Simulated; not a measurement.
Input:

Input:
```yaml
crystal:
  lattice:
    - [2.8637816321, 0.0, 0.0]
    - [-1.431890816, 2.4801076443, 0.0]
    - [0.0, 0.0, 25.72095]
  atoms:
    - { symbol: Al, position: [0.3333333333, 0.6666666667, 0.863636] }
    - { symbol: Al, position: [0.6666666667, 0.3333333333, 0.954545] }
    - { symbol: Al, position: [0.3333333333, 0.6666666667, 0.045455] }
    - { symbol: Al, position: [0.6666666667, 0.3333333333, 0.136364] }
    - { symbol: Al, position: [0.0, 0.0, 0.227273] }
    - { symbol: Al, position: [0.3333333333, 0.6666666667, 0.318182] }
    - { symbol: Al, position: [0.6666666667, 0.3333333333, 0.409091] }
    - { symbol: Al, position: [0.0, 0.0, 0.5] }
    - { symbol: Al, position: [0.3333333333, 0.6666666667, 0.590909] }
    - { symbol: Al, position: [0.6666666667, 0.3333333333, 0.681818] }
    - { symbol: Al, position: [0.0, 0.0, 0.772727] }
kpoints:
  mp_grid: { grid: [13, 13, 2] }
hamiltonian:
  xc: r2scan
  pseudopotentials: { kind: paw }
scf:
  occupations: { method: gaussian, width: 0.1 }
relax:
  f_tol: 0.02
  max_steps: 150
  cell: {}
output: { eigenvalues: true }
```

Output (shortened):

```
Pseudopotential: Al, paw, valence charge 3
Functional definition: r2SCAN
Crystal: 11 atoms, lattice volume = 182.683 Å³
Basis set: ecut = 500 eV, 4629 PW (Γ), exchange–correlation on 96×96×768 points (64 copies of the dense FFT grid, shifted against one another)
Bands: 28, of which v1, the nominal top of the filled ones, is band 17 counted from 1 (16 counted from 0)
Symmetry: 12 space group operations
Space group: P-3m1 (ITA 164), of the structure as read, at distance tolerance 5.7e-5 Å
k-points: 42 of 338
SCF iter   1: F=—  HF=-5944.301240 eV  |F-HF|=—  |Δ(HF+E_count)|=         —  Δρ=3.61e-3  dr2=3.20e-1  dr2_τ=4.54e-2  ethr=1.77e-3  ⟨swp⟩=7.7  Hψ=6675  notcnv=0  defer=6
preconditioner: auto → Kerker (q_TF=auto, 2.051 Å⁻¹)
SCF iter   2: F=—  HF=-5944.383905 eV  |F-HF|=—  |Δ(HF+E_count)|=   8.27e-2  Δρ=2.97e-3  dr2=9.39e-2  dr2_τ=5.36e-5  ethr=9.71e-4  ⟨swp⟩=2.0  Hψ=1759  notcnv=0  defer=214
SCF iter   3: F=—  HF=-5944.379136 eV  |F-HF|=—  |Δ(HF+E_count)|=   4.77e-3  Δρ=3.01e-4  dr2=1.11e-3  dr2_τ=1.47e-5  ethr=2.85e-4  ⟨swp⟩=1.0  Hψ=962  notcnv=0  defer=214
SCF iter   4: F=—  HF=-5944.379634 eV  |F-HF|=—  |Δ(HF+E_count)|=   4.98e-4  Δρ=1.82e-4  dr2=6.99e-5  dr2_τ=8.96e-7  ethr=3.37e-6  ⟨swp⟩=2.0  Hψ=1620  notcnv=0  defer=214
SCF iter   5: F=—  HF=-5944.379634 eV  |F-HF|=—  |Δ(HF+E_count)|=   3.24e-7  Δρ=2.72e-5  dr2=1.96e-6  dr2_τ=6.83e-9  ethr=2.12e-7  ⟨swp⟩=2.0  Hψ=1682  notcnv=0  defer=214
SCF iter   6: F=-5944.379634 eV  HF=-5944.379634 eV  |F-HF|=4.76e-10  |Δ(HF+E_count)|=   3.43e-8  Δρ=5.98e-6  dr2=9.23e-8  dr2_τ=1.32e-10  ethr=3.03e-10  ⟨swp⟩=11.4  Hψ=6297  notcnv=0
SCF 1 converged in 6 iterations: F = -5944.379634 eV  dr2 = 9.23e-8
relax step   1: F+E_penalty+E_count = -5944.37963357 eV  Δ(F+E_penalty+E_count) = +0.000e0 eV  max|allowed force component| = 5.929e-2 eV/Å  Δτ_max = 0.0000 Å  P = -3.377 GPa  Ω = 182.683 Å³  (6 SCF iters, dr2 threshold 1.00e-7 eV, accepted)
Crystal: 11 atoms, lattice volume = 171.856 Å³
Basis set: ecut = 500 eV, 4315 PW (Γ), exchange–correlation on 96×96×768 points (64 copies of the dense FFT grid, shifted against one another)
iter 1 solved again at ethr=2.72e-4 eV; its pass at ethr=3.10e-3 eV (dr2=8.96e-2 eV) is discarded
SCF iter   1: F=—  HF=-5944.447722 eV  |F-HF|=—  |Δ(HF+E_count)|=         —  Δρ=1.84e-3  dr2=8.80e-2  dr2_τ=3.43e-3  ethr=2.72e-4  ⟨swp⟩=1.7  Hψ=7819  notcnv=0  defer=3
preconditioner: auto → Kerker (q_TF=auto, 2.072 Å⁻¹)
SCF iter   2: F=—  HF=-5944.440154 eV  |F-HF|=—  |Δ(HF+E_count)|=   7.57e-3  Δρ=1.28e-3  dr2=2.49e-2  dr2_τ=2.49e-5  ethr=2.67e-4  ⟨swp⟩=1.0  Hψ=1185  notcnv=0  defer=2
SCF iter   3: F=—  HF=-5944.438076 eV  |F-HF|=—  |Δ(HF+E_count)|=   2.08e-3  Δρ=1.86e-4  dr2=1.11e-4  dr2_τ=2.14e-6  ethr=7.54e-5  ⟨swp⟩=1.0  Hψ=1167  notcnv=0  defer=2
SCF iter   4: F=—  HF=-5944.438090 eV  |F-HF|=—  |Δ(HF+E_count)|=   1.41e-5  Δρ=6.31e-5  dr2=7.76e-6  dr2_τ=1.10e-7  ethr=3.35e-7  ⟨swp⟩=1.5  Hψ=1308  notcnv=0  defer=2
SCF iter   5: F=-5944.438087 eV  HF=-5944.438087 eV  |F-HF|=2.37e-8  |Δ(HF+E_count)|=   2.85e-6  Δρ=8.50e-6  dr2=1.46e-7  dr2_τ=1.68e-9  ethr=3.33e-9  ⟨swp⟩=12.1  Hψ=6173  notcnv=0
the search or the solves at the SCF's close seem to have found levels that the self-consistency loop had missed (the run counts 1) …
SCF 2 converged in 5 iterations: F = -5944.438087 eV  dr2 = 1.46e-7
relax step   2: F+E_penalty+E_count = -5944.43808692 eV  Δ(F+E_penalty+E_count) = -5.845e-2 eV  max|allowed force component| = 2.672e-2 eV/Å  Δτ_max = 0.0299 Å  P = +2.022 GPa  Ω = 171.856 Å³  energy of the carried Pulay correction = +2.252e-4 eV  (5 SCF …
Crystal: 11 atoms, lattice volume = 175.754 Å³
Basis set: ecut = 500 eV, 4473 PW (Γ), exchange–correlation on 96×96×768 points (64 copies of the dense FFT grid, shifted against one another)
iter 1 solved again at ethr=3.85e-5 eV; its pass at ethr=3.10e-3 eV (dr2=1.27e-2 eV) is discarded
SCF iter   1: F=—  HF=-5944.461281 eV  |F-HF|=—  |Δ(HF+E_count)|=         —  Δρ=6.58e-4  dr2=1.28e-2  dr2_τ=5.02e-4  ethr=3.85e-5  ⟨swp⟩=1.2  Hψ=6478  notcnv=0
preconditioner: auto → Kerker (q_TF=auto, 2.065 Å⁻¹)
SCF iter   2: F=—  HF=-5944.461042 eV  |F-HF|=—  |Δ(HF+E_count)|=   2.39e-4  Δρ=4.72e-4  dr2=3.39e-3  dr2_τ=3.41e-6  ethr=3.85e-5  ⟨swp⟩=1.0  Hψ=1176  notcnv=0
SCF iter   3: F=—  HF=-5944.460757 eV  |F-HF|=—  |Δ(HF+E_count)|=   2.84e-4  Δρ=7.01e-5  dr2=1.47e-5  dr2_τ=3.75e-7  ethr=1.03e-5  ⟨swp⟩=1.0  Hψ=1176  notcnv=0
SCF iter   4: F=—  HF=-5944.460764 eV  |F-HF|=—  |Δ(HF+E_count)|=   6.34e-6  Δρ=2.38e-5  dr2=1.16e-6  dr2_τ=1.53e-8  ethr=3.33e-9  ⟨swp⟩=11.8  Hψ=6592  notcnv=0
SCF iter   5: F=-5944.460763 eV  HF=-5944.460763 eV  |F-HF|=5.33e-9  |Δ(HF+E_count)|=   3.97e-7  Δρ=3.36e-6  dr2=2.40e-8  dr2_τ=2.97e-10  ethr=3.33e-9  ⟨swp⟩=3.2  Hψ=2765  notcnv=0
SCF 3 converged in 5 iterations: F = -5944.460763 eV  dr2 = 2.40e-8
relax step   3: F+E_penalty+E_count = -5944.46076341 eV  Δ(F+E_penalty+E_count) = -2.268e-2 eV  max|allowed force component| = 3.911e-3 eV/Å  Δτ_max = 0.0100 Å  P = -0.132 GPa  Ω = 175.754 Å³  energy of the carried Pulay correction = +1.425e-4 eV  (5 SCF …
Crystal: 11 atoms, lattice volume = 175.507 Å³
Basis set: ecut = 500 eV, 4461 PW (Γ), exchange–correlation on 96×96×768 points (64 copies of the dense FFT grid, shifted against one another)
iter 1 solved again at ethr=8.01e-7 eV; its pass at ethr=3.10e-3 eV (dr2=2.64e-4 eV) is discarded
SCF iter   1: F=—  HF=-5944.460948 eV  |F-HF|=—  |Δ(HF+E_count)|=         —  Δρ=9.21e-5  dr2=2.63e-4  dr2_τ=2.46e-6  ethr=8.01e-7  ⟨swp⟩=1.2  Hψ=5985  notcnv=0
preconditioner: auto → Kerker (q_TF=auto, 2.065 Å⁻¹)
SCF iter   2: F=—  HF=-5944.460939 eV  |F-HF|=—  |Δ(HF+E_count)|=   8.87e-6  Δρ=5.76e-5  dr2=6.97e-5  dr2_τ=2.25e-8  ethr=7.98e-7  ⟨swp⟩=1.0  Hψ=1176  notcnv=0
SCF iter   3: F=—  HF=-5944.460943 eV  |F-HF|=—  |Δ(HF+E_count)|=   4.04e-6  Δρ=7.72e-6  dr2=3.66e-7  dr2_τ=1.68e-9  ethr=2.11e-7  ⟨swp⟩=1.0  Hψ=1178  notcnv=0
SCF iter   4: F=-5944.460943 eV  HF=-5944.460943 eV  |F-HF|=4.48e-9  |Δ(HF+E_count)|=   5.94e-9  Δρ=2.37e-6  dr2=1.22e-8  dr2_τ=7.02e-11  ethr=3.39e-10  ⟨swp⟩=7.4  Hψ=4625  notcnv=0
SCF 4 converged in 4 iterations: F = -5944.460943 eV  dr2 = 1.22e-8
relax step   4: F+E_penalty+E_count = -5944.46094335 eV  Δ(F+E_penalty+E_count) = -1.799e-4 eV  max|allowed force component| = 1.769e-3 eV/Å  Δτ_max = 0.0017 Å  P = +0.001 GPa  Ω = 175.507 Å³  energy of the carried Pulay correction = +1.477e-4 eV  (4 SCF …
Crystal: 11 atoms, lattice volume = 175.507 Å³
iter 1 solved again at ethr=4.97e-8 eV; its pass at ethr=3.10e-3 eV (dr2=1.64e-5 eV) is discarded
SCF iter   1: F=—  HF=-5944.460748 eV  |F-HF|=—  |Δ(HF+E_count)|=         —  Δρ=7.76e-6  dr2=2.03e-8  dr2_τ=2.15e-8  ethr=4.97e-8  ⟨swp⟩=3.3  Hψ=9791  notcnv=0
preconditioner: auto → Kerker (q_TF=auto, 2.065 Å⁻¹)
SCF iter   2: F=—  HF=-5944.460759 eV  |F-HF|=—  |Δ(HF+E_count)|=   1.16e-5  Δρ=4.23e-6  dr2=7.07e-9  dr2_τ=4.21e-10  ethr=6.15e-11  ⟨swp⟩=2.1  Hψ=1872  notcnv=0
SCF iter   3: F=—  HF=-5944.460759 eV  |F-HF|=—  |Δ(HF+E_count)|=   4.05e-8  Δρ=3.20e-7  dr2=2.36e-10  dr2_τ=3.49e-12  ethr=2.14e-11  ⟨swp⟩=2.0  Hψ=1870  notcnv=0
SCF iter   4: F=-5944.460759 eV  HF=-5944.460759 eV  |F-HF|=2.73e-12  |Δ(HF+E_count)|=  5.37e-11  Δρ=1.06e-7  dr2=1.63e-11  dr2_τ=4.07e-13  ethr=1.00e-12  ⟨swp⟩=6.8  Hψ=4253  notcnv=0
SCF 5 converged in 4 iterations: F = -5944.460759 eV  dr2 = 1.63e-11
relax step   5: F+E_penalty+E_count = -5944.46075929 eV  Δ(F+E_penalty+E_count) = +1.841e-4 eV  max|allowed force component| = 1.761e-3 eV/Å  Δτ_max = 0.0000 Å  P = +0.003 GPa  Ω = 175.507 Å³  stress off target by 3.01e-2 GPa  SCF on the basis re-selected at …
basis re-selected at this cell: Δ(F+E_penalty+E_count) = +1.841e-4 eV, ΔP = +0.001 GPa vs the last step
the relaxation is at rest under the 12 symmetry operations that the run kept from its start: a minimum is not shown …
SCF converged after 4 iterations
Stability not checked: this state was not tested for a lower state beside it, because too few of the mixer's solves of this state at the end of the SCF gave a …
Free energy (F): -5944.460759 eV
Harris-Foulkes:  -5944.460759 eV  (|F-HF|=2.73e-12)
Internal energy: -5944.442681 eV  (E = F + TS)
E sigma→0 (E₀):  -5944.451720 eV
Entropy (-TS):   -0.018078 eV (-1.643 meV/atom)
Fermi energy:    8.329079 eV
--- Per-component energies (eV) ---
  E_band       = 116.064577
  E_kinetic    = 258.417827
  E_local      = 118.325923  (includes V_loc(G=0)·N_el)
  E_nonlocal   = 105.879017
  E_hartree    = 1.446492
  E_xc         = -405.907418
  E_vxc        = -345.421053  (∫ρ·V_xc dr)
  E_paw        = -5204.270848  (= ΣΔE_a)
  E_vpaw       = -37.539948  (= ΣTr[D̂ρ^β])
  E_aug_tail   = -0.000009  (compensation charges beyond the density's cutoff)
  E_vtau       = 13.509834  (kinetic-family band-sum trace: ∫τ·v_τ [+ j·A + Jᵃ·Aᵃ] dr)
  E_ewald      = -817.672478
  E_core_change = -0.661188  (= ΣΔE_core)
  E_smearing   = -0.018078  (= −TS)
  E_closure    =  0.000000  (closes the sum)
  Σ components = -5944.460759   (vs F -5944.460759, Δ=0.00e0)
  [band-id]    e_kinetic+e_local+e_nonlocal+2·e_hartree+e_vxc+e_vpaw+e_augmentation_tail+e_vtau = 116.064576   (vs E_band 116.064577, Δ=-5.76e-7)
--- Forces (eV/Å), atoms counted from 1 ---
  atom   1  Al     0.00000000     0.00000000     0.00135015
  atom   2  Al     0.00000000     0.00000000     0.00170407
  atom   3  Al     0.00000000     0.00000000    -0.00170407
  atom   4  Al     0.00000000     0.00000000    -0.00135015
  atom   5  Al     0.00000000     0.00000000     0.00176145
  atom   6  Al     0.00000000     0.00000000    -0.00041363
  atom   7  Al     0.00000000     0.00000000     0.00054765
  atom   8  Al     0.00000000     0.00000000     0.00000000
  atom   9  Al     0.00000000     0.00000000    -0.00054765
  atom  10  Al     0.00000000     0.00000000     0.00041363
  atom  11  Al     0.00000000     0.00000000    -0.00176145
  max |Σ_I F_I| component: 3.04e-18 eV/Å
--- Stress (GPa, compression-positive) ---
        0.019256       0.000000       0.000000
        0.000000       0.019256       0.000000
        0.000000       0.000000      -0.030116
  P = ⅓ Tr σ = 0.0028 GPa (0.028 kbar)
--- Band table (eV; the first three rows and the last of 42) ---
  k-point 0: bands = ["-3.7537", "-3.5193", "-3.4935", "-2.7780", "-2.7687", "-1.5614", "-1.5587", "0.1145", "0.1274", "2.2331", "2.2467", "4.8788", "4.8996", "7.8602", "7.8710", "11.2503", "11.2515", "14.9801", "14.9803", "18.8862", "18.9339", "19.9565", …
  k-point 1: bands = ["-3.7046", "-3.6782", "-3.2077", "-3.1931", "-2.2274", "-2.2248", "-0.7818", "-0.7721", "1.1213", "1.1389", "3.2111", "3.8106", "6.3111", "6.3308", "9.5079", "9.5142", "13.0770", "13.0782", "16.9330", "16.9446", "20.0015", "20.0015", …
  k-point 2: bands = ["-3.5991", "-3.3650", "-3.3391", "-2.6244", "-2.6151", "-1.4092", "-1.4065", "0.2648", "0.2777", "2.3805", "2.3941", "5.0234", "5.0444", "7.9980", "8.0092", "11.3719", "11.3787", "15.0407", "15.0782", "17.3335", "17.5353", "17.5412", …
  k-point 41: bands = ["3.5198", "3.5466", "3.9773", "3.9907", "4.8319", "4.8345", "5.3516", "5.3576", "5.3912", "5.4309", "5.7414", "5.8399", "5.9389", "5.9588", "6.2504", "6.2626", "6.6196", "6.7202", "6.7546", "6.8426", "7.5937", "8.0818", "8.4306", …
--- Relaxed structure (4 steps of the walk, 4 accepted, 1 SCFs on fresh bases) ---
  F+E_penalty+E_count = -5944.46075929 eV   max|allowed force component| = 1.761e-3 eV/Å   (the final SCF, on the basis selected at the relaxed cell)
  cell:  # Å, volume = 175.5066 Å³
    - [2.830205098574782, -2.852912724602981e-11, -5.153771069077702e-18]
    - [-1.4151025492626843, 2.4510295133002673, 5.153771069077704e-18]
    - [-4.6288406382768107e-17, 2.672462388607207e-17, 25.300374370975415]
  atoms:
    - { symbol: Al, position: [0.33333333333333326, 0.6666666666666665, 0.8627977562071254] }
    - { symbol: Al, position: [0.6666666666666666, 0.3333333333333333, 0.953964665091003] }
    - { symbol: Al, position: [0.3333333333333333, 0.6666666666666665, 0.04603533490899707] }
    - { symbol: Al, position: [0.6666666666666666, 0.3333333333333333, 0.1372022437928747] }
    - { symbol: Al, position: [1.803336497565245e-19, -1.8033364975652603e-19, 0.2277428630820787] }
    - { symbol: Al, position: [0.3333333333333333, 0.6666666666666665, 0.31846211408088976] }
    - { symbol: Al, position: [0.6666666666666666, 0.3333333333333333, 0.4091795134463638] }
    - { symbol: Al, position: [0.0, 0.0, 0.5] }
    - { symbol: Al, position: [0.3333333333333333, 0.6666666666666665, 0.5908204865536363] }
    - { symbol: Al, position: [0.6666666666666666, 0.3333333333333333, 0.6815378859191105] }
    - { symbol: Al, position: [-1.8033364975652719e-19, 1.803336497565241e-19, 0.7722571369179214] }
```

Cost: around 110 core-seconds (rough) on shared cores.

The start of the workflow was typed in or built on a structure type; neither database checked (COD, Materials Project) lists it. It is not the phase usual at ambient conditions (space group No. 225). The cell was relaxed with r²SCAN under the symmetry of its start; its stability against distortions is not shown here.

Potentials: the later of the program's two PAW sets.

The program is a plane-wave DFT code.
